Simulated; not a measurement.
hypothetical Pt (simple cubic)

```yaml
crystal:
  lattice:
    - [2.62406, 0.00000, 0.00000]
    - [0.00000, 2.62406, 0.00000]
    - [0.00000, 0.00000, 2.62406]
  atoms:
    - { symbol: Pt, position: [0.00000, 0.00000, 0.00000] }
```

The slice is a {100} plane (indices of the conventional cell) through the point (0.000, 0.000, 0.000) (fractional), spanned by u = [100] and v = [010] in vectors of this cell: u (2.62 Å) and v (2.62 Å, at 90° to u). It covers one period; positions are fractions (u, v).

Calculation: PBE (plane waves to 420 eV, PAW, scalar-relativistic). k mesh 18×18×18. These are valence fields of a PAW run, semicore shells included where kept as valence: close to a nucleus they are smooth pseudo fields. Pt is run without spin polarisation. Pt was placed on the given prototype; in this space group it isn't among the measured cells at hand, so it is a hypothetical phase, unless it forms under other conditions; the measured ambient cells at hand have space group No. 225. Pt was relaxed with its symmetry unable to fall. Spin-orbit coupling is left out, though Pt is heavy.

Problem. What is the valence density on the shortest Pt–Pt line in this plane (2.62 Å), at its midpoint?

Solution. 0.48 e/Å³.

Problem. What is the ELF at the midpoint of the shortest Pt–Pt line in this plane (2.62 Å)?

Solution. 0.32.

Problem. Predict the map of the electron localisation function (ELF) on the slice.

Solution. 
```
|xxxxxxxx99775533223333332233557799xxxxxx|
|xxxxxxxx99775533223333332233557799xxxxxx|
|xxxxxx998877553322223322223355778899xxxx|
|9999998877664433222222222233446677889999|
|7777777766553322222222222222335566777777|
|5555555544332222221111112222223344555555|
|3333333333222222111111111122222233333333|
|2222222222222211110000001111222222222222|
|3333332222221111000000000011112222223333|
|3333333322221111000000000011112222333333|
|3333332222221111000000000011112222223333|
|2222222222222211110000001111222222222222|
|3333333333222222111111111122222233333333|
|5555555544332222221111112222223344555555|
|7777777766553322222222222222335566777777|
|9999998877664433222222222233446677889999|
|xxxxxx998877553322223322223355778899xxxx|
|xxxxxxxx99775533223333332233557799xxxxxx|
|xxxxxxxx99775533223333332233557799xxxxxx|
|xxxxxxxx99775533223333332233557799xxxxxx|
```
Scale: ten equal steps from 0.14 (start of '0') to 0.65 (end of '9'), in the order '0123456789'. Values: electron localisation function (ELF). The map has 20 points along u (two characters each, u = 0 at the left) and 20 along v (v = 0 in the bottom row). Points within 0.5 Å of a nucleus are blanked (x), as the pseudised field means little there.
